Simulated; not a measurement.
EuSn3:
```yaml
crystal:
  lattice:
    - [0.00000, 4.75728, 4.75728]
    - [4.75728, 0.00000, 4.75728]
    - [4.75728, 4.75728, 0.00000]
  atoms:
    - { symbol: Eu, position: [0.00000, 0.00000, 0.00000] }
    - { symbol: Sn, position: [0.50000, 0.00000, 0.00000] }
    - { symbol: Sn, position: [0.00000, 0.50000, 0.00000] }
    - { symbol: Sn, position: [0.00000, 0.00000, 0.50000] }
    - { symbol: Eu, position: [0.50000, 0.50000, 0.50000] }
    - { symbol: Sn, position: [0.00000, 0.50000, 0.50000] }
    - { symbol: Sn, position: [0.50000, 0.00000, 0.50000] }
    - { symbol: Sn, position: [0.50000, 0.50000, 0.00000] }
```

Relaxed with r²SCAN. Special points in fractions of this cell's reciprocal vectors: Γ (0.000, 0.000, 0.000); X (0.500, 0.000, 0.500); U (0.625, 0.250, 0.625); K (0.375, 0.375, 0.750); L (0.500, 0.500, 0.500); W (0.500, 0.250, 0.750).

Q: List the band energies nearest the Fermi level at these points for plane-wave PAW r²SCAN.

A: In eV from the Fermi level; about four levels below and three above (degenerate sets whole), none deeper than 8.9 eV; points with the same levels are listed once.

| k | below | above |
|---|---|---|
| Γ ↑ | -0.63 -0.63 -0.63 -0.63 -0.57 -0.57 -0.57 | 1.92 1.99 1.99 1.99 |
| X ↑ | -0.65 -0.65 -0.64 -0.63 -0.46 | 0.08 0.16 0.16 |
| U ↑ | -0.62 -0.57 -0.42 -0.39 | 0.79 0.89 0.92 |
| L ↑ | -0.48 -0.48 -0.42 -0.08 | 0.54 0.54 0.78 0.78 |
| W ↑ | -0.54 -0.54 -0.35 -0.35 | 0.04 0.07 1.25 1.25 |

Space group Pm-3m (Cu3Au type). The workflow started from a Materials Project entry (that database holds measured and hypothetical structures alike); the Crystallography Open Database copy checked does not list it. Whether it is the stable phase at ambient conditions was not checked. Symmetry was held in the r²SCAN relaxation, as lowered by the spin order; whether a distortion lowers the energy is not shown. Magnetic state: the run started spin-polarised and ended antiferromagnetic, with the cell's two Eu moments opposed (G-type); this order was chosen from 3 collinear starts compared on coarse meshes (ties went to the first, and starts can fall back to one state), not a proven ground state. The 4f shell is in the valence, and the state reached may lie above the lowest one. Other orbital occupations within this spin state were not tried. No Hubbard U is applied. Point labels and valley counts follow the cell and symmetry of the run, lower than the named group. Spin–orbit coupling is left out wherever it is not named.

Potentials: the later of the program's two PAW sets.
